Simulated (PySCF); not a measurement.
A molecule has these computed properties:

| Quantity | Result |
|---|---|
| highest occupied level (r2SCAN/def2-TZVPD, PySCF; gas phase, geometry TPSSh-D3(BJ)/def2-SVP) | -6.47 eV |
| orbital gap (r2SCAN/def2-TZVPD, PySCF; gas phase, geometry TPSSh-D3(BJ)/def2-SVP) | 4.88 eV |
| orbital gap (PBE/def2-TZVPD, PySCF; gas phase, geometry TPSSh-D3(BJ)/def2-SVP) | 4.48 eV |
| dipole moment (r2SCAN/def2-TZVPD, PySCF; gas phase, geometry TPSSh-D3(BJ)/def2-SVP) | 0.00 D |
| highest occupied level (PBE/def2-TZVPD, PySCF; gas phase, geometry TPSSh-D3(BJ)/def2-SVP) | -6.26 eV |
| dipole moment (PBE/def2-TZVPD, PySCF; gas phase, geometry TPSSh-D3(BJ)/def2-SVP) | 0.00 D |
| mean static polarisability (PBE/def2-TZVPD, PySCF; gas phase, geometry TPSSh-D3(BJ)/def2-SVP) | 58.8 bohr³ |
| mean static polarisability (r2SCAN/def2-TZVPD, PySCF; gas phase, geometry TPSSh-D3(BJ)/def2-SVP) | 57.3 bohr³ |

Problem. To which candidate do these values belong?
A) HClMg (SMILES [MgH][Cl])
B) C2H2Cl2 (SMILES Cl/C=C/Cl)
C) CH3Si+ (SMILES C=[SiH+])
D) C2H5O2+ (SMILES CC(O)=[OH+])

Solution. B, C2H2Cl2 (SMILES Cl/C=C/Cl). The others differ: C2H5O2+ (SMILES CC(O)=[OH+]) has highest occupied level -15.42 eV (PBE/def2-TZVPD, PySCF; gas phase, geometry B3LYP-D3(BJ)/def2-SVP) and orbital gap 6.91 eV (PBE/def2-TZVPD, PySCF; gas phase, geometry B3LYP-D3(BJ)/def2-SVP); CH3Si+ (SMILES C=[SiH+]) has orbital gap 2.17 eV (PBE/def2-TZVPD, PySCF; gas phase, geometry r2SCAN-D4/def2-TZVP) and highest occupied level -12.58 eV (PBE/def2-TZVPD, PySCF; gas phase, geometry r2SCAN-D4/def2-TZVP); HClMg (SMILES [MgH][Cl]) has dipole moment 1.52 D (r2SCAN/def2-TZVPD, PySCF; gas phase, geometry r2SCAN-D4/def2-TZVPD) and mean static polarisability 42.8 bohr³ (r2SCAN/def2-TZVPD, PySCF; gas phase, geometry r2SCAN-D4/def2-TZVPD).
